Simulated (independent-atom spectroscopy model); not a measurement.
X-ray reflectivity of Pd / Nb / SiC

Model calculation of the specular X-ray reflectivity by Parratt recursion with Névot-Croce roughness and Henke factors; no beam divergence or background; θ is the grazing angle of incidence, not 2θ. Photon energy 8047.8 eV; layers from the top.

| layer | density (g/cm³) | thickness (nm) | roughness of its top (nm) |
| --- | --- | --- | --- |
| Pd | 11.41 | 4.32 | 0.48 |
| Nb | 7.29 | 7.74 | 0.69 |
| SiC | 3.21 | substrate | 0.28 |

(θ (°), log₁₀ R): (0.100, -0.02), (0.150, -0.03), (0.200, -0.04), (0.250, -0.06), (0.300, -0.09), (0.350, -0.16), (0.400, -0.29), (0.450, -0.57), (0.500, -0.95), (0.550, -1.13), (0.600, -1.15), (0.650, -1.22), (0.700, -1.39), (0.750, -1.67), (0.800, -2.05), (0.850, -2.40), (0.900, -2.49), (0.950, -2.46), (1.000, -2.52), (1.050, -2.73), (1.100, -3.14), (1.150, -3.74), (1.200, -3.59), (1.250, -3.22), (1.300, -3.08), (1.350, -3.10), (1.400, -3.27), (1.450, -3.57), (1.500, -3.89), (1.550, -3.86), (1.600, -3.67), (1.650, -3.57), (1.700, -3.60), (1.750, -3.76), (1.800, -4.09), (1.850, -4.64), (1.900, -4.98), (1.950, -4.56), (2.000, -4.33), (2.050, -4.30)

The reflectivity stays below one half from 0.45° on. Away from its ends the grid shows 4 minima deeper than 0.02 in log₁₀ R, and log₁₀ R is -4.3 at 2.05°.
